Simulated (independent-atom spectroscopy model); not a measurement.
Model calculation of the specular X-ray reflectivity by Parratt recursion with Névot-Croce roughness and Henke factors; no beam divergence or background; θ is the grazing angle of incidence, not 2θ. Photon energy 6930.3 eV (λ = 1.7890 Å).

Q: A film of Au lies on Si (density 2.33 g/cm³, roughness 0.45 nm). What thickness, density and surface roughness give this curve?

(θ (°), log₁₀ R): (0.100, -0.02), (0.150, -0.03), (0.200, -0.04), (0.250, -0.06), (0.300, -0.08), (0.350, -0.10), (0.400, -0.12), (0.450, -0.15), (0.500, -0.20), (0.550, -0.27), (0.600, -0.39), (0.650, -0.56), (0.700, -0.85), (0.750, -1.30), (0.800, -2.04), (0.850, -2.70), (0.900, -2.12), (0.950, -1.87), (1.000, -1.82), (1.050, -1.88), (1.100, -2.03), (1.150, -2.28), (1.200, -2.64), (1.250, -3.21), (1.300, -4.23), (1.350, -3.70), (1.400, -3.23), (1.450, -3.03), (1.500, -2.97), (1.550, -2.99), (1.600, -3.09), (1.650, -3.25), (1.700, -3.48), (1.750, -3.76), (1.800, -4.06), (1.850, -4.21), (1.900, -4.14), (1.950, -4.03), (2.000, -3.96), (2.050, -3.94)

A: The curve was made with thickness 8.81 nm, density 16.7 g/cm³ and roughness 0.87 nm. In a fit the fringe spacing fixes the thickness, the fringe contrast, and the critical angle where the film's is the higher one, the density, and the decay at high angle the roughness. Three successive clear minima on this grid, from 0.85° to 1.85°, give λ/(2Δsin θ) ≈ 10 nm without a refraction correction.
